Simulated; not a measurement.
Formation energies in the Be–Se system, lowest calculated structure of each composition. All values below come from PBE (plane waves to 420 eV, PAW, scalar-relativistic). Element references, the lowest calculated here: Be (P6₃/mmc), Se (P3₁21).

| phase | x(Se) | space group | E_f (eV/atom) | above hull (eV/atom) |
|---|---|---|---|---|
| Be | 0.000 | P6₃/mmc | 0.00 | 0.00 |
| BeSe | 0.500 | F-43m | -0.80 | 0.00 |
| BeSe2 | 0.667 | Fm-3m | 0.26 | 0.79 |
| Se | 1.000 | P3₁21 | 0.00 | 0.00 |

For BeSe2 a lower structure may exist, so the energies are upper bounds and are not judged. On the hull: BeSe.

This is the hull of the energies calculated here, no anion corrections; phases that were not calculated are missing from it. Values are rounded to 0.01 eV/atom. Not shown to be the ambient phase of their composition (a lower form may be missing, and a cell relaxed within its start's symmetry can be a saddle point): BeSe2 (Fm-3m). The compounds carry no spin polarisation.
